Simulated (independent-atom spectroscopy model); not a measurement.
X-ray reflectivity of Nb / V / Ti / Zr / Si

Model calculation of the specular X-ray reflectivity by Parratt recursion with Névot-Croce roughness and Henke factors; no beam divergence or background; θ is the grazing angle of incidence, not 2θ. Photon energy 8047.8 eV; layers from the top.

```
layer  density (g/cm³)  thickness (nm)  roughness of its top (nm)
   Nb             7.45            35.5                       0.99
    V             6.08            7.78                       0.35
   Ti             4.08            5.42                       0.79
   Zr             5.79            32.9                       0.47
   Si             2.33       substrate                       0.42
```

(θ (°), log₁₀ R): (0.060, -0.01), (0.070, -0.01), (0.080, -0.01), (0.090, -0.01), (0.100, -0.02), (0.110, -0.02), (0.120, -0.02), (0.130, -0.02), (0.140, -0.02), (0.150, -0.02), (0.160, -0.03), (0.170, -0.03), (0.180, -0.03), (0.190, -0.03), (0.200, -0.04), (0.210, -0.04), (0.220, -0.04), (0.230, -0.04), (0.240, -0.05), (0.250, -0.05), (0.260, -0.06), (0.270, -0.06), (0.280, -0.06), (0.290, -0.07), (0.300, -0.08), (0.310, -0.08), (0.320, -0.09), (0.330, -0.11), (0.340, -0.13), (0.350, -0.15), (0.360, -0.20), (0.370, -0.28), (0.380, -0.47), (0.390, -0.64), (0.400, -0.67), (0.410, -0.82), (0.420, -0.95), (0.430, -1.10), (0.440, -1.19), (0.450, -1.12), (0.460, -1.20), (0.470, -1.49), (0.480, -1.56), (0.490, -1.37), (0.500, -1.37), (0.510, -1.56), (0.520, -1.69), (0.530, -1.75), (0.540, -1.97), (0.550, -2.20), (0.560, -1.85), (0.570, -1.61), (0.580, -1.61), (0.590, -1.83), (0.600, -2.22), (0.610, -2.38), (0.620, -2.37), (0.630, -2.54), (0.640, -2.47), (0.650, -2.11)

The reflectivity stays below one half from 0.38° on. Away from its ends the grid shows 4 minima deeper than 0.02 in log₁₀ R, and log₁₀ R is -2.1 at 0.65°.
